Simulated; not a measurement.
Q: Monolayer Ti2COSe (Janus MXene-type, P3m1 in the vacuum cell, 5 atoms) is relaxed with the unnamed program at the r²SCAN+D4 level (PAW). What in-plane lattice and thickness result?

A: a = 3.117 Å; 5.10 Å between the outermost nuclei.

Electronic character: metallic. Work function: 5.24 eV on the Se side, 5.27 eV on the O side. Step of the vacuum level across the layer: 0.03 eV. Gap with spin–orbit coupling: none.

The layer was typed in or built on a layer type; whether it exists free-standing was not checked. The cell was relaxed with r²SCAN+D4 under the symmetry of its start; whether a distortion lowers the energy is not shown. No spin polarisation was allowed. Without spin polarisation and U, an open-shell compound can come out a false metal. Spin–orbit coupling is left out wherever it is not named.

Potentials: the later of the program's two PAW sets.
